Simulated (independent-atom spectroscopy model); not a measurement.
Computed as the mass-weighted sum of elemental attenuation coefficients from the Elam tables. Densities come from database cells, mostly DFT-relaxed, and some compounds are hypothetical. Photon energy 80 keV.

Question: Order these materials by μ/ρ (cm²/g), smallest first.
A. K₂NaTlCl₆ (2.822 g/cm³)
B. OsSe₂Br₁₂ (4.344 g/cm³)
C. EuGe₂ (6.992 g/cm³)
D. RbCrF₅ (3.634 g/cm³)
E. Dy₂FeCo₃ (9.95 g/cm³)

Answer: D (0.6824), A (1.087), B (2.217), C (3.255), E (3.768).
